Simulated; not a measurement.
Q: RbCl (CsCl type, Pm-3m) is relaxed with PBEsol in a plane-wave PAW code. What lattice parameters of the conventional cell result?

A: a = 3.887 Å.

Q: Is it a metal or does it have a gap at this level?

A: A gap of 4.94 eV, indirect.

The first step of the workflow began from a Materials Project structure, measured or hypothetical; the Crystallography Open Database files this formula in space group No. 221, but the cells were not matched. It is not the phase usual at ambient conditions (space group No. 225). The PBEsol relaxation kept the symmetry of its start; its stability against distortions is not shown here. Spin–orbit coupling is left out wherever it is not named.

Potentials: the later of the program's two PAW sets.
